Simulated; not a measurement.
**Is this TaGe₃W₂ stable against decomposition?**

The calculation used DFT PBE, scalar-relativistic, plane waves, PAW. All cells share a 420 eV cutoff and Γ-centred k meshes spaced about 0.3 Å⁻¹ or finer (0.25 for metals, 2π included). No spin polarisation.

The zero of energy is the elements' standard structures at the same level; no fitted shifts are applied.

These are static total energies at zero pressure. These runs have no spin–orbit coupling, which can matter for Ta and W.

The competitors are the elements and 8 reference phases of this chemical system (from databases or known types: Ge2W, Ge3W5, Ta3Ge, Ta3W, Ta5Ge3, TaGe2, TaW, TaW3), relaxed at the same level; other known phases may be missing.

The candidate was reached from: a cell proposed by chemical analogy.

```xyz
12
Lattice="5.4259 0.0000 0.0000 -2.7130 4.6990 0.0000 0.0000 0.0000 7.6811" Properties=species:S:1:pos:R:3 pbc="T T T"
Ta    0.0000    0.0000    3.8405
Ta    0.0000    0.0000    0.0000
Ge    1.8432    0.0000    1.9203
Ge    3.5827    0.0000    5.7608
Ge   -0.9216    1.5962    1.9203
Ge   -1.7914    3.1027    5.7608
Ge    1.7914    3.1027    1.9203
Ge    0.9216    1.5962    5.7608
W     2.7130    1.5663    3.8405
W     0.0000    3.1327    0.0000
W     0.0000    3.1327    3.8405
W     2.7130    1.5663    0.0000
```

**Question.** Is it stable, and against what?

**Answer.** Not stable. Its formation energy is 0.116 eV/atom. The lowest competing mixture at this composition is this:

```tsv
phase	space group	source	share of atoms	ΔE_f (eV/atom)
Ge	-	element	0.1667	-0.0032
W	-	element	0.3333	0.000
TaGe2	P6_222 (No. 180)	COD	0.5000	-0.222
```

The lowest database cell of Ge (-0.0032) lies slightly below the reference, hence the non-zero entry.

The mixture lies at -0.112 eV/atom, and the candidate lies 0.23 eV/atom above it. The candidate matches no cell in the subsets of the Crystallography Open Database and the Materials Project at hand. A phase this far over the hull is unlikely to be made.
